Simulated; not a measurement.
KHO in space group Cmc2_1 (No. 36; K on 4a, H on 4a, O on 4a) at seven volumes, plane-wave PAW PBEsol, shape and atoms relaxed at each. One row is withheld.

```
V (Å³/atom)  P (GPa)  gap on the k-mesh (eV)
-----------  -------  ----------------------
11.997          3.78                    4.37
12.393          2.28                    4.20
12.788          1.04                    4.04
13.184          0.00                    3.89
13.579         -0.88                    3.75
13.975             ?                       ?
14.370         -2.11                    3.52
```

Problem. Fit the shown pressures and predict the withheld one.

Solution. P = (3/2)B₀(x^(7/2) − x^(5/2))[1 + (3/4)(B′ − 4)(x − 1)] with x = (V₀/V)^(2/3). Least squares on the six rows gives V₀ = 13.182 Å³/atom, B₀ = 31.1 GPa, B′ = 5.45. At V = 13.975, x = 0.9618 and P = -1.55 GPa. The run itself gave -1.56 GPa.

Problem. Do the same for the gap.

Solution. A parabola in y = ln(V/V₀) gives E_g = 3.89 + (-4.7)y + (4)y² eV; at y = 0.0584 that is 3.63 eV. The run gave 3.63 eV.

The first step of the workflow began from a Materials Project structure, measured or hypothetical; the Crystallography Open Database copy checked does not list it. COD files the formula under space group No. 14, so this cell is another polymorph or a model. Whether it is the stable phase at ambient conditions was not checked. Symmetry was held in the PBEsol relaxation; whether a distortion lowers the energy is not shown.

Potentials: the later of the program's two PAW sets.
